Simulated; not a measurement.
Unnamed-code input:

Unnamed-code input:
```yaml
crystal:
  lattice:
    - [7.0954987412, 2.0928931248, 0.0]
    - [-7.0954987412, 2.0928931248, 0.0]
    - [-6.2520655354, 0.0, 8.1288390552]
  atoms:
    - { symbol: Al, position: [0.3698818567, 0.6301181433, 0.5979248483] }
    - { symbol: Al, position: [0.6301181433, 0.3698818567, 0.4020751517] }
    - { symbol: Te, position: [0.580407181, 0.419592819, 0.8732219132] }
    - { symbol: Te, position: [0.419592819, 0.580407181, 0.1267780868] }
    - { symbol: Te, position: [0.0, 0.0, 0.0] }
    - { symbol: Te, position: [0.1827049381, 0.8172950619, 0.6007610269] }
    - { symbol: Te, position: [0.8172950619, 0.1827049381, 0.3992389731] }
kpoints:
  mp_grid: { grid: [7, 7, 4] }
hamiltonian:
  xc: r2scan
  pseudopotentials: { kind: paw }
scf:
  occupations: { method: gaussian, width: 0.01 }
relax:
  f_tol: 0.01
  max_steps: 60
  cell: { stress_tol: 0.008 }
output: { eigenvalues: true }
```

Output (shortened):

```
Relaxation: its limit of steps is 60 (relax.max_steps)
basis.fft_grid_basis auto: the FFT boxes are laid along the combinations [[1, 1, 0], [0, 1, 0], [1, 0, 1]] of the cell's own vectors, 4.186, 7.398 and 8.436 Å …
Pseudopotentials: kind: paw
Pseudopotential: Al, paw, valence charge 3
Pseudopotential: Te, paw, valence charge 16
Functional definition: r2SCAN
Crystal: 7 atoms, lattice volume = 241.428 Å³
Basis set: ecut = 500 eV, 6159 PW (Γ), FFT grids on a1+a2, a2, a1+a3, exchange–correlation on 128×216×256 points (64 copies of the dense FFT grid, shifted against one another)
Bands: 52, of which v1, the nominal top of the filled ones, is band 43 counted from 1 (42 counted from 0)
Symmetry: 4 space group operations
Space group: C2/m (ITA 12), of the structure as read, at distance tolerance 6.2e-5 Å
k-points: 60 of 196
PAW frozen core: Al, regenerated for the run's functional
PAW frozen core: Te, regenerated for the run's functional
Initial wavefunctions: pseudopotential atomic-orbital guess
Eigensolver: davidson
Functional: x = r2scan, c = r2scan; τ floored in thin density (d = 2e-4 eV/Å³)
all-band conjugate gradients solve this SCF's bands
SCF 1 converged in 7 iterations: F = -36057.763150 eV  dr2 = 9.84e-8
relax step   1: F+E_penalty+E_count = -36057.76315038 eV  Δ(F+E_penalty+E_count) = +0.000e0 eV  max|allowed force component| = 7.373e-3 eV/Å  Δτ_max = 0.0000 Å  P = -0.011 GPa  Ω = 241.428 Å³  (7 SCF iters, dr2 threshold 1.00e-7 eV, accepted)
density extrapolation: transplant  |δρ|_rms = 2.134e-2 e/Å³  SAD shift = 5.784e-3 e/Å³
Crystal: 7 atoms, lattice volume = 241.374 Å³
Basis set: ecut = 500 eV, 6155 PW (Γ), FFT grids on a1+a2, a2, a1+a3, exchange–correlation on 128×216×256 points (64 copies of the dense FFT grid, shifted against one another)
Initial density: handed on by an earlier stage of this run
Initial wavefunctions: those handed on with the density
SCF 2 converged in 6 iterations: F = -36057.763157 eV  dr2 = 4.43e-10
relax step   2: F+E_penalty+E_count = -36057.76315681 eV  Δ(F+E_penalty+E_count) = -6.433e-6 eV  max|allowed force component| = 7.864e-3 eV/Å  Δτ_max = 0.0035 Å  P = +0.020 GPa  Ω = 241.374 Å³  energy of the carried Pulay correction = +3.833e-6 eV  (6 SCF …
density extrapolation: transplant  |δρ|_rms = 2.134e-2 e/Å³  SAD shift = 2.463e-3 e/Å³
Crystal: 7 atoms, lattice volume = 241.461 Å³
SCF 3 converged in 5 iterations: F = -36057.763184 eV  dr2 = 3.50e-9
relax step   3: F+E_penalty+E_count = -36057.76318411 eV  Δ(F+E_penalty+E_count) = -2.730e-5 eV  max|allowed force component| = 1.200e-3 eV/Å  Δτ_max = 0.0015 Å  P = +0.005 GPa  Ω = 241.461 Å³  energy of the carried Pulay correction = -2.686e-6 eV  (5 SCF …
density extrapolation: transplant  |δρ|_rms = 2.134e-2 e/Å³  SAD shift = 1.814e-3 e/Å³
Crystal: 7 atoms, lattice volume = 241.564 Å³
Basis set: ecut = 500 eV, 6161 PW (Γ), FFT grids on a1+a2, a2, a1+a3, exchange–correlation on 128×216×256 points (64 copies of the dense FFT grid, shifted against one another)
SCF 4 converged in 6 iterations: F = -36057.763181 eV  dr2 = 6.29e-11
relax step   4: F+E_penalty+E_count = -36057.76318055 eV  Δ(F+E_penalty+E_count) = +3.559e-6 eV  max|allowed force component| = 1.133e-3 eV/Å  Δτ_max = 0.0008 Å  P = +0.000 GPa  Ω = 241.564 Å³  energy of the carried Pulay correction = -1.060e-5 eV  (6 SCF …
Crystal: 7 atoms, lattice volume = 241.564 Å³
Basis set: ecut = 500 eV, 6161 PW (Γ), FFT grids on a1+a2, a2, a1+a3, exchange–correlation on 128×240×256 points (64 copies of the dense FFT grid, shifted against one another)
Initial wavefunctions: pseudopotential atomic-orbital guess (no wavefunctions were taken with the density)
SCF 5 converged in 5 iterations: F = -36057.763191 eV  dr2 = 5.50e-13
relax step   5: F+E_penalty+E_count = -36057.76319074 eV  Δ(F+E_penalty+E_count) = -1.019e-5 eV  max|allowed force component| = 1.133e-3 eV/Å  Δτ_max = 0.0000 Å  P = +0.000 GPa  Ω = 241.564 Å³  stress off target by 1.26e-3 GPa  SCF on the basis re-selected at …
SCF converged after 5 iterations
Stability not checked: this state was not tested for a lower state beside it, because too few of the mixer's solves of this state at the end of the SCF gave a …
Free energy (F): -36057.763191 eV
Harris-Foulkes:  -36057.763191 eV  (|F-HF|=7.28e-12)
Internal energy: -36057.763191 eV  (E = F + TS)
E sigma→0 (E₀):  -36057.763191 eV
Fermi energy:    6.588957 eV
--- Per-component energies (eV) ---
  E_band       = -1538.547887
  E_kinetic    = 944.087971
  E_local      = -7855.662218  (includes V_loc(G=0)·N_el)
  E_nonlocal   = -1532.218711
  E_hartree    = 4725.347678
  E_xc         = -647.179314
  E_vxc        = -617.644501  (∫ρ·V_xc dr)
  E_paw        = -24378.585276  (= ΣΔE_a)
  E_vpaw       = -1964.546419  (= ΣTr[D̂ρ^β])
  E_aug_tail   = -0.000192  (compensation charges beyond the density's cutoff)
  E_vtau       = 36.740820  (kinetic-family band-sum trace: ∫τ·v_τ [+ j·A + Jᵃ·Aᵃ] dr)
  E_ewald      = -7314.857190
  E_core_change = 1.304061  (= ΣΔE_core)
  E_smearing   =  0.000000  (= −TS)
  E_closure    = 0.000000  (closes the sum)
  Σ components = -36057.763191   (vs F -36057.763191, Δ=0.00e0)
--- Forces (eV/Å), atoms counted from 1 ---
  atom   1  Al    -0.00045427     0.00000000     0.00046831
  atom   2  Al     0.00045427     0.00000000    -0.00046831
  atom   3  Te     0.00062969     0.00000000    -0.00035418
  atom   4  Te    -0.00062969     0.00000000     0.00035418
  atom   5  Te     0.00000000     0.00000000     0.00000000
  atom   6  Te     0.00113287     0.00000000     0.00011880
  atom   7  Te    -0.00113287     0.00000000    -0.00011880
  max |Σ_I F_I| component: 0.0 eV/Å
--- Stress (GPa, compression-positive) ---
        0.001132       0.000000      -0.000287
        0.000000       0.001264       0.000000
       -0.000282       0.000000      -0.000975
  P = ⅓ Tr σ = 0.0005 GPa (0.005 kbar)
  The stress holds the Pulay correction. Without it, at fixed plane waves, as pw.x and ABINIT print it: P = -0.0119 GPa
  The stress includes an estimate of the error left by incomplete SCF convergence (largest component  0.0000 GPa …
--- Band table (eV; the first three rows and the last of 60) ---
  k-point 0: bands = ["-31.8899", "-31.8895", "-31.5970", "-31.5879", "-31.4953", "-31.4172", "-31.4172", "-31.4024", "-31.4015", "-31.3944", "-31.3935", "-31.3669", "-31.3660", "-31.3603", "-31.3600", "-31.1917", "-31.1901", "-31.1854", "-31.1826", …
  k-point 1: bands = ["-31.8899", "-31.8895", "-31.5970", "-31.5879", "-31.4953", "-31.4172", "-31.4172", "-31.4024", "-31.4015", "-31.3944", "-31.3935", "-31.3669", "-31.3660", "-31.3603", "-31.3600", "-31.1917", "-31.1901", "-31.1854", "-31.1826", …
  k-point 2: bands = ["-31.8899", "-31.8895", "-31.5970", "-31.5879", "-31.4953", "-31.4172", "-31.4172", "-31.4024", "-31.4015", "-31.3944", "-31.3935", "-31.3669", "-31.3660", "-31.3603", "-31.3600", "-31.1917", "-31.1901", "-31.1854", "-31.1826", …
  k-point 59: bands = ["-31.8899", "-31.8895", "-31.5970", "-31.5879", "-31.4953", "-31.4177", "-31.4167", "-31.4026", "-31.4013", "-31.3944", "-31.3935", "-31.3671", "-31.3658", "-31.3603", "-31.3599", "-31.1916", "-31.1902", "-31.1854", "-31.1829", …
  band table: 52 of 52 bands, residual norms ≤ 1.0e-3 eV
--- Relaxed structure (4 steps of the walk, 4 accepted, 1 SCFs on fresh bases) ---
  F+E_penalty+E_count = -36057.76319074 eV   max|allowed force component| = 1.133e-3 eV/Å   (the final SCF, on the basis selected at the relaxed cell)
to start a new deck from the relaxed geometry:
  cell:  # Å, volume = 241.5638 Å³
    - [7.1040508770127815, 2.091898478969564, -0.0009031607277477212]
    - [-7.1040508770127815, 2.091898478969564, 0.0009031607277477212]
    - [-6.260635780281151, 0.0, 8.128261180386577]
  atoms:
    - { symbol: Al, position: [0.36983096599282284, 0.6301690340071773, 0.5980966109844978] }
    - { symbol: Al, position: [0.630169034007177, 0.3698309659928229, 0.40190338901550215] }
    - { symbol: Te, position: [0.5803604052979412, 0.41963959470205886, 0.8734653066521766] }
    - { symbol: Te, position: [0.4196395947020589, 0.5803604052979411, 0.1265346933478234] }
    - { symbol: Te, position: [0.0, 0.0, 0.0] }
    - { symbol: Te, position: [0.18275402760492143, 0.8172459723950786, 0.6006675946714943] }
    - { symbol: Te, position: [0.8172459723950785, 0.18275402760492152, 0.3993324053285057] }
```

Cost: roughly 9 core-minutes on shared cores.

The workflow started from a Materials Project entry (that database holds measured and hypothetical structures alike); the Crystallography Open Database copy checked does not list it. Whether it is the stable phase at ambient conditions was not checked. The r²SCAN relaxation kept the symmetry of its start; its stability against distortions is not shown here. A crystal of weakly bound layers computed without a dispersion correction: the cell and the soft elastic constants depend strongly on that. Spin–orbit coupling is left out wherever it is not named.

Potentials: the later of the program's two PAW sets.

The unnamed code is a plane-wave DFT program.
